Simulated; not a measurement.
## Structures of Ca2C: which is lowest?

Plane-wave DFT with scalar-relativistic PAW potentials, cutoff 420 eV, Γ-centred meshes chosen by cell and gap, Gaussian smearing with energies taken to zero width. Every cell was relaxed (cell and atoms) in a run of its own, within the symmetry of its start. Functional: PBE.

Relaxed structures (starts from databases or built by putting these elements on another compound's sites):
A. Fm-3m, 3 atoms in the computed cell, a = 6.285 Å; sites (symmetry × multiplicity) Ca -43m × 8, C m-3m × 4; start: built
B. I4_1/amd, 6 atoms in the computed cell, a = 5.047 Å, c = 12.221 Å; sites (symmetry × multiplicity) Ca 2mm. × 8, C -4m2 × 4; start: built
C. P6_3/mmc, 6 atoms in the computed cell, a = 3.656 Å, c = 13.409 Å; sites (symmetry × multiplicity) Ca 3m. × 4, C -6m2 × 2; start: built
D. P-3m1, 3 atoms in the computed cell, a = 3.911 Å, c = 6.129 Å; sites (symmetry × multiplicity) Ca 3m. × 2, C -3m. × 1; start: built
E. P2_1/m, 6 atoms in the computed cell, a = 3.452 Å, b = 13.409 Å, c = 3.743 Å, β = 117.3°; sites (symmetry × multiplicity) Ca 1 × 4, C m × 2; start: built

Problem. Rank them by energy. Could pressure change the order?

Solution.
```tsv
structure	group	E − E(lowest) (meV/atom)	V (Å³/atom)	gap on mesh (eV)
B	I4_1/amd	0.0	25.94	0.00
A	Fm-3m	5.3	20.69	0.23
D	P-3m1	32	27.06	0.00
E	P2_1/m	229	25.65	0.00
C	P6_3/mmc	238	25.87	0.00
```

B is lowest, 5 meV/atom under A. A is denser by 5.25 Å³/atom, so pressure favours it: ΔE/ΔV, with ΔE in eV and 1 eV/Å³ = 160.2 GPa, gives about 0.2 GPa for equal enthalpy if both cells were rigid, a rough figure since the two compress differently. Other structures may lie lower than all of these, and vibrations aren't counted.

Time and hardware: 5 timed runs behind this (PBE cell relaxation; inputs of 3 to 6 atoms) took 5.5 s to 3.9 min of wall time each (median 32 s), on one thread of Intel Xeon 6975P-C (Granite Rapids), where recorded. Launch command of the longest: `dft run input.yaml --threads 1 --pin off --max-ram 2560MiB --backend cpu --events-out ev --progress --plain --runs-dir out`. Some hosts were shared, and the program was a development build.
